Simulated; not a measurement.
Crystals of one structure type (zinc blende) and one family of elements, relaxed and computed with PBEsol in a plane-wave PAW code; HSE06 gaps on those cells.

```
crystal  gap (eV)  HSE06 gap (eV)
-------  --------  --------------
InP          0.57            1.45
BAs          1.08            1.82
AlSb         1.14               ?
AlAs         1.34            2.09
AlP          1.45            2.28
GaN          1.70            3.00
AlN          3.19            4.55
```

Problem. Fit a straight line to E_g(HSE06) against E_g and predict the withheld value.

Solution. Least squares on the 6 shown rows: E_g(HSE06) = 1.240 × E_g + (0.603), with a scatter of 0.16. For AlSb this gives 2.02. The run itself gave 1.76. That is a larger miss than the typical scatter, but GaN, which is in the fit, lies still farther from the line: the PBEsol gap alone gives the HSE06 gap only roughly.

All cells were relaxed under the symmetry of their starts (and spin orders); stability against distortions was not tested throughout. Spin–orbit coupling is left out wherever it is not named.

Potentials: the later of the program's two PAW sets.
